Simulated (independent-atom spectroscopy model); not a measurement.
# X-ray reflectivity of Al / MgO / Si / GaAs

Calculated: specular X-ray reflectivity by Parratt recursion with Névot-Croce roughness and Henke factors; no beam divergence or background; θ is the grazing angle of incidence, not 2θ. Photon energy 17479.3 eV; layers from the top.

```tsv
layer	density (g/cm³)	thickness (nm)	roughness of its top (nm)
Al	2.55	48.2	0.97
MgO	3.56	4.98	0.36
Si	2.16	20.1	0.75
GaAs	5.32	substrate	0.51
```

(θ (°), log₁₀ R): (0.060, 0.00), (0.070, 0.00), (0.080, 0.00), (0.090, -0.01), (0.100, -0.01), (0.110, -0.16), (0.120, -0.07), (0.130, -0.18), (0.140, -0.18), (0.150, -0.81), (0.160, -1.83), (0.170, -0.96), (0.180, -1.22), (0.190, -1.34), (0.200, -1.24), (0.210, -2.34), (0.220, -2.18), (0.230, -2.95), (0.240, -2.06), (0.250, -2.17), (0.260, -2.34), (0.270, -1.89), (0.280, -2.32), (0.290, -2.88), (0.300, -2.63), (0.310, -3.87), (0.320, -2.88), (0.330, -3.32), (0.340, -2.94), (0.350, -2.63), (0.360, -3.27), (0.370, -3.19), (0.380, -3.14), (0.390, -4.82), (0.400, -3.33), (0.410, -3.67), (0.420, -3.79), (0.430, -3.37), (0.440, -4.18), (0.450, -3.81), (0.460, -3.73), (0.470, -4.25), (0.480, -3.53), (0.490, -3.68), (0.500, -4.10), (0.510, -3.81), (0.520, -4.37), (0.530, -4.91), (0.540, -4.44), (0.550, -4.50), (0.560, -3.85), (0.570, -3.87), (0.580, -4.13), (0.590, -4.03), (0.600, -4.33), (0.610, -5.85), (0.620, -5.28), (0.630, -5.15), (0.640, -4.35), (0.650, -4.23)

The reflectivity stays below one half from 0.15° on. Away from its ends the grid shows 19 minima deeper than 0.02 in log₁₀ R, and log₁₀ R is -4.2 at 0.65°. Above the critical angle this step would barely resolve the fastest fringes.
